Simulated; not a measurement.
The cell whose phonons are given is a generated cell of Pb: the first start was made by placing the elements on the sites of a structure type, and the end was not matched to a known phase here, so it may be hypothetical. Known forms of Pb include space group No. 225.

Phonons of a relaxed structure of Pb by density-functional perturbation theory (low response-accuracy setting, no LO–TO term) at Γ and zone-boundary points with q components 0 or ½ of the primitive reciprocal vectors. Level of theory: r2SCAN (plane waves to 500 eV, PAW, scalar-relativistic). Γ-centred k-mesh 16×16×14, Fermi–Dirac smearing 0.05 eV. The values are rounded to 5 cm⁻¹; in metals and narrow-gap cells they move by 10 % and more with mesh and smearing.

```
Pb
1.0
    1.69264    -2.93255     0.00000
    1.69264     2.93255     0.00000
    0.00000     0.00000     3.23189
Pb
1
Direct
  0.00000   0.00000   0.00000
```

Space group P6/mmm (No. 191), AFLOW prototype A_hP1_191_a (A_f, as in Sn).

| q | wavenumbers (cm⁻¹; i marks imaginary) |
|---|---|
| Γ | 0 (×3) |
| (½, 0, 0) | 20i, 35, 75 |
| (½, ½, 0) | 20i, 35, 75 |
| (0, 0, ½) | 15i (×2), 90 |

It is dynamically unstable: imaginary modes at (½, 0, 0) (20i cm⁻¹), (½, ½, 0) (20i cm⁻¹), (0, 0, ½) (15i cm⁻¹).

Following the mode at (½, 0, 0): The pattern moves Pb by 1.00 (largest amplitude of each element, relative to the largest of all) and lowers the symmetry to Pmmn (No. 59) in a cell of 2 atoms. On relaxation it does not go back: it reaches I4/mmm (No. 139), 0.05 eV/atom below the parent; volume -2.9 %.

Space group I4/mmm (No. 139); a = b = 3.5701 Å, c = 4.8885 Å, α = β = γ = 90.00°

```json
[
 {"atom": "Pb", "site": "2a", "symmetry": "4/mmm", "x": "0.0000", "y": "0.0000", "z": "0.0000"}
]
```
(The calculation used a cell of 1 atom; values per cell refer to that cell.)

Following the mode at (½, ½, 0): The pattern moves Pb by 1.00 (largest amplitude of each element, relative to the largest of all) and lowers the symmetry to Pmmn (No. 59) in a cell of 2 atoms. On relaxation it does not go back: it reaches I4/mmm (No. 139), 0.05 eV/atom below the parent; volume -2.9 %.

Space group I4/mmm (No. 139); a = b = 3.5677 Å, c = 4.8942 Å, α = β = γ = 90.00°

```csv
atom,site,symmetry,x,y,z
Pb,2a,4/mmm,0.0000,0.0000,0.0000
```
(The calculation used a cell of 1 atom; values per cell refer to that cell.)

No spin polarisation in the result.
